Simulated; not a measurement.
A relaxed structure of In2Ag. Space group I4/mcm (No. 140), AFLOW prototype A2B_tI12_140_h_a (C16, as in Al2Cu). All values below come from PBEsol (plane waves to 420 eV, PAW, scalar-relativistic).

```cif
data_Ag2In4
_chemical_formula_sum 'In4 Ag2'
_space_group_name_H-M_alt 'P 1'
_space_group_IT_number 1
_cell_length_a 5.58281
_cell_length_b 5.58281
_cell_length_c 5.58281
_cell_angle_alpha 104.428
_cell_angle_beta 104.428
_cell_angle_gamma 120.112
loop_
_space_group_symop_operation_xyz
  'x, y, z'
loop_
_atom_site_label
_atom_site_type_symbol
_atom_site_fract_x
_atom_site_fract_y
_atom_site_fract_z
_atom_site_occupancy
In1 In 0.34489 0.15511 0.50000 1
In2 In 0.65511 0.84489 0.50000 1
In3 In 0.15511 0.65511 0.81022 1
In4 In 0.84489 0.34489 0.18978 1
Ag1 Ag 0.75000 0.75000 0.00000 1
Ag2 Ag 0.25000 0.25000 0.00000 1
```

Volume per atom: 21.74 Å³
Band gap: zero (metallic)
Density of states at the Fermi level: about 0.41 states/eV/atom (0.05 eV Fermi–Dirac broadening, 11×11×11 k-mesh)
Shortest distances: Ag–Ag 2.79 Å; Ag–In 2.94 Å; In–In 3.00 Å
k-mesh: 11×11×11

Band energies at high-symmetry points (eV from the Fermi level; labels of this space group; no spin-orbit coupling), from −5 eV up to 4.7 eV:

```tsv
point	energies
Γ	-4.95 -4.42 -4.42 -4.21 -2.62 -2.62 -2.22 -1.50 -0.90 -0.59 -0.59 -0.45 0.27 0.27 0.71 2.42
X	-4.46 -4.46 -4.40 -2.96 -2.38 -2.15 -0.90 -0.90 -0.36 0.52 0.95 3.81
M	-4.98 -4.93 -4.67 -4.45 -4.45 -4.14 -2.13 1.93 2.35 3.42 3.42 3.58 3.67 3.67
Z	-4.96 -4.87 -4.47 -4.42 -4.42 -4.10 -1.32 1.21 1.64 1.94 1.94 4.54
Z0	-4.96 -4.87 -4.47 -4.42 -4.42 -4.10 -1.32 1.21 1.64 1.94 1.94 4.54
P	-4.97 -4.97 -4.72 -4.72 0.23 0.23 0.87 0.87 1.22 1.22 2.72 2.72 4.24 4.24
N	-3.23 -3.23 -2.83 -2.83 0.35 0.35 2.98 2.98 3.72 3.72 4.58 4.58
```

No spin polarisation in the result.

The run could not lose the symmetry of its start.
